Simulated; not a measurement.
Here is an unrelaxed guess for GeF2.

```cif
data_structure
_symmetry_space_group_name_H-M 'P 1'
_symmetry_Int_Tables_number 1
_cell_length_a 4.5191
_cell_length_b 4.5191
_cell_length_c 4.0684
_cell_angle_alpha 90.000
_cell_angle_beta 90.000
_cell_angle_gamma 90.000
_cell_volume 83.08
loop_
_atom_site_label
_atom_site_type_symbol
_atom_site_fract_x
_atom_site_fract_y
_atom_site_fract_z
_atom_site_occupancy
Ge1 Ge 0.00000 0.00000 0.25000 1
Ge2 Ge 0.00000 0.00000 0.75000 1
F1 F 0.14472 0.50000 0.50000 1
F2 F 0.85528 0.50000 0.50000 1
F3 F 0.50000 0.14472 0.00000 1
F4 F 0.50000 0.85528 0.00000 1
```

All numbers below come from DFT PBE, scalar-relativistic, plane waves, PAW. Plane waves to 420 eV, a k mesh through Γ of 4×4×4 on the computed 6-atom cell and Gaussian smearing (0.10 eV); no spin polarisation.

The zero of energy is the elements' standard structures at the same level (F₂ as a molecule); no fitted shifts are applied.

Q: How far from equilibrium is it?

A: The pressure is 55.3 GPa (the mean over three directions, positive in compression), the largest force is 12.70 eV/Å, and the energy is +1.53 eV/atom against the elements. The shortest distance is 1.31 Å.

Q: Is it a good guess?

A: A poor one: relaxing gains about 2.3 eV/atom (the start's value is from the coarse mesh, so the gain is rough) in 20 ionic steps and ends at −0.76 eV/atom on the finer mesh. The symmetry stays P4_2/mmc (No. 131). The volume per atom grows by 6.6 %, from 13.8 to 14.8 Å³. The shortest distance goes from 1.31 Å (F–F) to 2.06 Å (F–F). The ratio c/a of the conventional cell changes by a factor of 1.40. Conventional cell: a = 4.123 Å, c = 5.212 Å. 

The last run used a 10×10×8 mesh (in the run's order of axes) for its 6-atom cell and Gaussian smearing of 0.10 eV. No dispersion correction is applied, so the spacing and binding between layers, chains or molecules are poorly described. The relaxation can't lower the symmetry of the start, and the grade says only how near the guess is to its own end. A structure relaxed within its symmetry needn't be a true minimum. Another cell of GeF2 relaxed alike, in P2_12_12_1 (a cell as deposited in COD), lies 1.33 eV/atom lower, so this cell isn't the stable form at this level.

Wall time of the runs, where recorded: PBE single point (6 atoms), 3.4 s; PBE cell relaxation (3 runs, 6 to 12 atoms), 51 s to 8.5 min each. They ran on one thread of Intel Xeon Platinum 8259CL (Skylake/Cascade Lake). Launch command: `dft run input.yaml --threads 1 --pin off --max-ram 2560MiB --backend cpu --events-out ev --progress --plain --runs-dir out`. This isn't a like-for-like benchmark. The hosts were shared, so the times are rough. The program was a development build.
